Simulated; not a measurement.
## TiSe2 (CdI2 type): map of one atom of the cell

Starting cell, TiSe2 (CdI2 type):

```yaml
crystal:
  lattice:
    - [6.96207, 0.00000, 0.00000]
    - [-1.74052, 3.01467, 0.00000]
    - [0.00000, 0.00000, 5.87186]
  atoms:
    - { symbol: Ti, position: [0.00000, 0.00000, 0.00000] }
    - { symbol: Ti, position: [0.50000, 0.00000, 0.00000] }
    - { symbol: Se, position: [0.33333, 0.33333, 0.26465] }
    - { symbol: Se, position: [0.83333, 0.33333, 0.26465] }
    - { symbol: Se, position: [0.16667, 0.66667, 0.73535] }
    - { symbol: Se, position: [0.66667, 0.66667, 0.73535] }
```

In this cell atom 1 (Ti, nearest neighbour Se at 2.540 Å; its periodic images, 3.5 Å or more away, move with it) is moved by u·(0.707, 0.707, 0.000) + v·(0.000, 0.000, 1.000); the rest is frozen.

These are PBE-D3(BJ) (plane waves to 420 eV, PAW, scalar-relativistic) values and carry that method's errors. k mesh 6×12×7 (Γ-centred), Fermi-Dirac smearing 0.05 eV. E stands for the smeared free energy. Points where atoms come too close for the PAW data are left out (x in tables, blank in figures). With partly filled bands, energies and forces of such displacements shift with the k mesh and the smearing. Fu and Fv are the components of the force on the atom. TiSe2 is run without spin polarisation. TiSe2 was relaxed with its symmetry unable to fall. ΔE is measured from the undisplaced structure. Axes are in Å.

ΔE (eV/cell), with u across and v down:

```csv
v \ u,-0.380,-0.190,0.000,0.190,0.380
-0.380,x,0.942,0.760,1.076,1.784
-0.190,0.949,0.328,0.185,0.404,0.958
0.000,0.673,0.159,0.000,0.159,0.673
0.190,0.958,0.404,0.185,0.328,0.949
0.380,1.784,1.076,0.760,0.942,x
```

Fu (eV/Å), with u across and v down:

```tsv
v \ u	-0.380	-0.190	0.000	0.190	0.380
-0.380	x	2.58	-0.48	-2.76	-4.64
-0.190	4.87	1.86	-0.26	-2.03	-3.82
0.000	3.82	1.71	0.00	-1.71	-3.82
0.190	3.82	2.03	0.26	-1.86	-4.87
0.380	4.64	2.76	0.48	-2.58	x
```

What the scan shows:

| Quantity | Result |
|---|---|
| Lowest place on the grid | u = 0.000 Å, v = 0.000 Å (0 meV/cell) |

(For displaced atoms, the force is minus the slope of the energy, and its curvature is a force constant, which sets phonon frequencies.)
